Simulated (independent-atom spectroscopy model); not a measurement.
Model calculation of the specular X-ray reflectivity by Parratt recursion with Névot-Croce roughness and Henke factors; no beam divergence or background; θ is the grazing angle of incidence, not 2θ. Photon energy 8047.8 eV (λ = 1.5406 Å).

Q: A film of NbN lies on SiO₂ (density 2.2 g/cm³, roughness 0.93 nm). What thickness, density and surface roughness give this curve?

(θ (°), log₁₀ R): (0.100, -0.01), (0.150, -0.02), (0.200, -0.03), (0.250, -0.04), (0.300, -0.05), (0.350, -0.09), (0.400, -0.22), (0.450, -1.18), (0.500, -1.08), (0.550, -1.24), (0.600, -2.24), (0.650, -1.99), (0.700, -1.81), (0.750, -2.19), (0.800, -3.08), (0.850, -2.61), (0.900, -2.46), (0.950, -2.77), (1.000, -3.49), (1.050, -3.29), (1.100, -3.06), (1.150, -3.23), (1.200, -3.76), (1.250, -3.95), (1.300, -3.66), (1.350, -3.70), (1.400, -4.04), (1.450, -4.44), (1.500, -4.29), (1.550, -4.21), (1.600, -4.40), (1.650, -4.76), (1.700, -4.87), (1.750, -4.77), (1.800, -4.84), (1.850, -5.09), (1.900, -5.34), (1.950, -5.34), (2.000, -5.35), (2.050, -5.50), (2.100, -5.74), (2.150, -5.87), (2.200, -5.89), (2.250, -5.98), (2.300, -6.16), (2.350, -6.34), (2.400, -6.43), (2.450, -6.51), (2.500, -6.64), (2.550, -6.81)

A: The curve was made with thickness 19 nm, density 8.46 g/cm³ and roughness 0.65 nm. In a fit the fringe spacing fixes the thickness, the fringe contrast, and the critical angle where the film's is the higher one, the density, and the decay at high angle the roughness. Three successive clear minima on this grid, from 1.25° to 1.7°, give λ/(2Δsin θ) ≈ 20 nm without a refraction correction.
